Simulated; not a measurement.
A starting guess for Cl:

```xyz
4
Lattice="3.1200 -2.2400 0.0000 3.1200 2.2400 0.0000 0.0000 0.0000 8.2600" Properties=species:S:1:pos:R:3 pbc="T T T"
Cl     3.1200    -0.5824     3.3040
Cl     3.1200    -1.6576     7.4340
Cl     3.1200     1.6576     0.8260
Cl     3.1200     0.5824     4.9560
```

Q: What pressure and largest force component does the unnamed program at the PBEsol level (PAW) find here?

A: -1.0 GPa and 0.22 eV/Å.

Q: Cell and atoms are relaxed under the start's symmetry. What changes?

A: The volume shrinks by 7.5 % and the energy changes by -28 meV/atom; space group Cmce. Structure at the end of this first relaxation, on a coarse k-mesh:
```xyz
4
Lattice="3.4393 -1.9423 0.0000 3.4393 1.9423 0.0000 0.0000 0.0000 7.9958" Properties=species:S:1:pos:R:3 pbc="T T T"
Cl     3.4393    -0.4926     3.1083
Cl     3.4393    -1.4497     7.1062
Cl     3.4393     1.4497     0.8896
Cl     3.4393     0.4926     4.8875
```

Symmetry was held in the PBEsol relaxation. The substance is a gas or liquid at ambient conditions; this is its low-temperature solid. A crystal of weakly bound units computed without a dispersion correction: the cell and the soft elastic constants depend strongly on that.

Potentials: the later of the program's two PAW sets.
